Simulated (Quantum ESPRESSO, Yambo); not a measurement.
Quasiparticle gap of SiC

```xyz
10
Lattice="3.0765 0.0000 0.0000 -1.5383 2.6644 0.0000 0.0000 0.0000 12.5837" Properties=species:S:1:pos:R:3 pbc="T T T"
C      0.0000     0.0000    11.9601
C      1.5383     0.8881     4.4045
C      0.0000     1.7762     1.8889
C      0.0000     0.0000     6.9176
C      0.0000     1.7762     9.4392
Si     0.0000     0.0000     5.0301
Si     0.0000     0.0000    10.0680
Si     0.0000     1.7762     0.0010
Si     1.5383     0.8881     2.5156
Si     0.0000     1.7762     7.5475
```

The geometry is that of Materials Project entry mp-568619, symmetrised and not relaxed again.

Starting point: norm-conserving PBEsol (Quantum ESPRESSO, 82 Ry, no spin-orbit coupling). G0W0 in Yambo: 6×6×1 Γ-centred k mesh, 191 bands and a 8 Ry block in the screening, 191 bands in G with the Bruneval-Gonze terminator, plasmon pole fitted at 27.2 eV.

```yaml
PBEsol gap along the band path: 1.63 eV
PBEsol gap between the mesh's edge points (Γ → M): 1.84 eV
G0W0 gap between the same points: 2.66 eV
PBEsol smallest direct gap on the mesh (at M): 3.23 eV
G0W0 direct gap at that point: 4.20 eV
estimate of the fundamental G0W0 gap (path gap plus the correction; the mesh misses a band edge): 2.46 eV
```

```csv
k point,band,E PBEsol (eV),E QP (eV),shift (eV),Z
Γ,VB,0.00,-0.46,-0.46,0.80
Γ,CB,5.03,5.51,0.48,0.81
M,VB,-1.39,-2.00,-0.61,0.80
M,CB,1.84,2.20,0.36,0.82
K,VB,-2.42,-3.11,-0.68,0.79
K,CB,2.84,3.24,0.40,0.82
```

Energies count from the PBEsol valence-band maximum.

Convergence of the G0W0 settings was not tested.

This is not the ordinary phase of the substance.
